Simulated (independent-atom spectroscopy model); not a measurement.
Angle-resolved photoemission from 4.4 nm Nb on SiC

Calculated: angle-resolved photoelectron peak ratio of a uniform film on a substrate, with effective attenuation lengths from TPP-2M inelastic mean free paths (nominal band gaps) corrected for elastic scattering by the single-scattering albedo, Dirac-Hartree-Slater cross sections, magic-angle geometry in the dipole approximation. Angles are from the surface normal. Film Nb (8.33 g/cm³) on SiC (3.21 g/cm³), photon energy 1253.6 eV, peaks Nb 3d5/2 (film) and C 1s (substrate).

Attenuation lengths: 1.51 nm for the film peak in the film, 1.41 nm for the substrate peak in the film and 1.93 nm in the substrate.

The ratio is R = R∞·[1 − exp(−d/(L_f cos θ))]/exp(−d/(L_s cos θ)), with L_f and L_s the first two lengths and R∞ = 4.353 the ratio of the bulk signals, which holds the third.

```
emission angle (°)  film/substrate ratio
                 0                  93.9
                10                  98.8
                20                   116
                30                   156
                40                   252
```
